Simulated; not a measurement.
**KNa$_{2}$BO$_{3}$: reading a single point**

```xyz
14
Lattice="5.9834 0.0000 0.0000 0.0000 5.5504 0.0000 0.0000 0.0000 5.5168" Properties=species:S:1:pos:R:3 pbc="T T T"
O     1.4959    4.1628    0.2361
O     4.4876    1.3876    5.2806
Na    2.8720    4.1628    2.0467
Na    0.1197    4.1628    2.0467
Na    5.8638    1.3876    3.4700
Na    3.1114    1.3876    3.4700
O     1.4959    5.3412    3.5969
O     1.4959    2.9845    3.5969
O     4.4876    0.2093    1.9198
O     4.4876    2.5660    1.9198
K     4.4876    4.1628    5.0627
K     1.4959    1.3876    0.4540
B     1.4959    4.1628    4.3847
B     4.4876    1.3876    1.1320
```

Single point with PBEsol, no spin polarisation. Cutoff 420 eV, PAW datasets, 5×5×5 Γ-centred k mesh, tetrahedron filling.

**Formation energy.** -1.99 eV an atom against the elements' usual phases (free molecules for gases, crystals otherwise, with no correction for O₂ or N₂), so it is bound against them; other compounds may still compete. Relaxing would lower it.
**Electronic structure.** The gap is 2.95 eV, indirect (the least direct gap found is 3.21 eV).
**Stress.** The pressure is 0.3 GPa (compression positive), so with the atoms held at these fractions the cell is close to zero pressure; the forces are large, so a full relaxation may end otherwise. The principal stresses -0.5, 0.4, 1.1 GPa differ, so its shape would change too.
**Forces.** The largest is on B13 (and as large on other atoms): 1.42 eV/Å, components (0.00, 0.00, -1.42). It makes 180° with the line to a nearest neighbour, O1 at 1.37 Å, pointing away from it.

Origin: a database entry at a rescaled volume. 

Time and hardware: the run behind this (14 atoms in its input) took 19 s on one thread (processor not recorded). The program was a development build.
